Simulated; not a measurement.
Crystals of one structure type (rock salt) and one family of elements, relaxed and computed with PBEsol in a plane-wave PAW code.

| crystal | V (Å³/atom) | K_Hill (GPa) |
|---|---|---|
| CaO | 13.54 | 116 |
| SrO | 16.80 | 93.8 |
| BaO | 20.68 | ? |
| CaS | 22.34 | 61.6 |
| MgTe | 25.75 | 49.9 |
| BaS | 31.73 | 46.5 |
| BaTe | 41.81 | 32.1 |

Q: Fit a straight line to ln K against ln V and predict the withheld value.

A: Least squares on the 6 shown rows: ln K = -1.14 × ln V + (7.710), with a scatter of 6 %. For BaO this gives 70.6. The run itself gave 77.8, further off than the typical scatter, but MgTe, which is in the fit, lies about as far from the line, so this miss alone doesn't mark BaO as a special case.

Standing as an ambient phase not checked: MgTe, rock salt. All cells were relaxed under the symmetry of their starts (and spin orders); stability against distortions was not tested throughout. Spin–orbit coupling is left out wherever it is not named.

Potentials: the later of the program's two PAW sets.
